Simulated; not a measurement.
Kick test of a cell of Sn2O3

The cell was found from a structure generator's guess, not taken from experiment.

Computed with DFT PBE, scalar-relativistic, plane waves, PAW. Plane waves to 420 eV, a k mesh through Γ of 8×8×8 on the computed 5-atom cell and Gaussian smearing (0.02 eV); no spin polarisation.

The cell below (5 atoms, space group Pm-3m (No. 221)) is relaxed within its symmetry.

```cif
data_structure
_symmetry_space_group_name_H-M 'P 1'
_symmetry_Int_Tables_number 1
_cell_length_a 4.1049
_cell_length_b 4.1049
_cell_length_c 4.1049
_cell_angle_alpha 90.000
_cell_angle_beta 90.000
_cell_angle_gamma 90.000
_cell_volume 69.17
loop_
_atom_site_label
_atom_site_type_symbol
_atom_site_fract_x
_atom_site_fract_y
_atom_site_fract_z
_atom_site_occupancy
Sn1 Sn 0.50000 0.50000 0.50000 1
Sn2 Sn 0.00000 0.00000 0.00000 1
O1 O 0.50000 0.00000 0.00000 1
O2 O 0.00000 0.50000 0.00000 1
O3 O 0.00000 0.00000 0.50000 1
```

For the test a repeat of it with 10 atoms (edges 4.10, 4.10, 8.21 Å) was strained at random (σ = 1.5 % a component), the atoms were moved at random (σ = 0.05 Å), and all was relaxed again on a coarse 4×4×2 mesh (in the run’s order of axes) with 0.10 eV smearing, with no symmetry imposed.

Q: Does it come back?

A: It doesn't return. The energy falls by 111 meV/atom on that mesh, the volume changes by 4.7 %, and the end has space group Pc (No. 7) at a loose tolerance. Relaxed again on a 10×10×4 mesh with 0.01 eV smearing, the new structure lies 111 meV/atom below the first (mesh in the axes of the run's cell; the cell below is made exact in the group named). Space group Pc (No. 7), monoclinic, a = 4.169 Å, b = 4.130 Å, c = 8.406 Å, β = 90.4°. Sn on its first site is surrounded by 3 O at 2.23–2.27 Å; Sn on its second site is surrounded by 6 O at 2.04–2.20 Å; O on its first site has 1 Sn at 2.04 Å and 2 Sn at 2.18–2.26 Å; around O on its second site lie 1 Sn at 2.04 Å and 2 Sn at 2.20–2.27 Å; 1 more site not described.

```cif
data_structure
_symmetry_space_group_name_H-M 'Pc'
_symmetry_Int_Tables_number 7
_cell_length_a 4.1690
_cell_length_b 4.1303
_cell_length_c 8.4057
_cell_angle_alpha 90.000
_cell_angle_beta 90.399
_cell_angle_gamma 90.000
_cell_volume 144.74
loop_
_atom_site_label
_atom_site_type_symbol
_atom_site_symmetry_multiplicity
_atom_site_Wyckoff_symbol
_atom_site_fract_x
_atom_site_fract_y
_atom_site_fract_z
_atom_site_occupancy
Sn1 Sn 2 a 0.57854 0.93013 0.70795 1
Sn2 Sn 2 a 0.01421 0.49544 0.49158 1
O1 O 2 a 0.49855 0.46713 0.02634 1
O2 O 2 a 0.95459 0.54215 0.75086 1
O3 O 2 a 0.95415 0.99865 0.02329 1
```

Wall times, where recorded: PBE single point (10 atoms), 6.2 s; PBE cell relaxation (3 runs, 5 to 10 atoms), 15 s to 7.4 min each. They ran on one thread of Arm Neoverse V1. Launch command: `dft run input.yaml --threads 1 --pin off --max-ram 2560MiB --backend cpu --events-out ev --progress --plain --runs-dir out`. This isn't a like-for-like benchmark. The hosts were shared, and the program was a development build.
